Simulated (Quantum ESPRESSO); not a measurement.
```xyz
20
Lattice="4.0642 -4.1006 0.0000 4.0642 4.1006 0.0000 0.0000 0.0000 8.0465" Properties=species:S:1:pos:R:3 pbc="T T T"
Li     0.0000     0.0000     0.0000
Li     0.0000     0.0000     4.0232
Li     4.0642    -1.4994     2.0116
Li     4.0642     1.4994     6.0348
H      3.2937    -1.6023     7.5739
H      4.8346     1.6023     0.4726
H      4.8346     1.6023     3.5507
H      3.2937    -1.6023     4.4958
H      3.2937     1.6023     0.4726
H      4.8346    -1.6023     7.5739
H      4.8346    -1.6023     4.4958
H      3.2937     1.6023     3.5507
Br     2.0196     0.2360     2.0116
Br     6.1087    -0.2360     6.0348
Br     2.0196    -0.2360     6.0348
Br     6.1087     0.2360     2.0116
O      4.0642    -2.0064     0.0027
O      4.0642     2.0064     8.0437
O      4.0642     2.0064     4.0260
O      4.0642    -2.0064     4.0205
```
Geometry: a computed entry of the Materials Project; it was not checked against measured cells. It is LiH2BrO in Cmcm; whether this form has been observed was not checked. Stability against distortions was not tested. Forces on the atoms reach 0.10 eV/Å at this level.

A lattice sum over point charges, one formal value an element (Li +1, H +1, Br -1, O -2), with no Sternheimer factor, costs far less than a self-consistent run. Taken along the main axis of each site's self-consistent tensor, it gives:

| site | V along that axis, point charges (a.u.) |
|---|---|
| Li1 (atoms 1, 2) | -0.056 |
| Li2 (atoms 3, 4) | -0.049 |
| H (atoms 5, 6, 7, 8, 9, 10, …) | -0.578 |
| Br (atoms 13, 14, 15, 16) | 0.003 |
| O (atoms 17, 18, 19, 20) | -0.277 |

### Question
How do the values of a PBE PAW density (pw.x of a modified build of Quantum ESPRESSO, JTH datasets) with the all-electron reconstruction of Petrilli and co-workers compare?

### Answer
```json
[
 {"site": "Li1", "Vzz, PAW (a.u.)": "-0.023", "PAW over point charges": "0.4"},
 {"site": "Li2", "Vzz, PAW (a.u.)": "-0.023", "PAW over point charges": "0.5"},
 {"site": "H", "Vzz, PAW (a.u.)": "0.351", "PAW over point charges": "-0.6"},
 {"site": "Br", "Vzz, PAW (a.u.)": "0.223", "PAW over point charges": "–"},
 {"site": "O", "Vzz, PAW (a.u.)": "-1.405", "PAW over point charges": "5.1"}
]
```
Along that axis the sign differs on H.  Cores are frozen. Against all-electron runs on small test molecules, this scheme's |Vzz| missed by +6 % on Li, −3 to +1 % on H, −5 % on Br, −2 to +6 % on O.
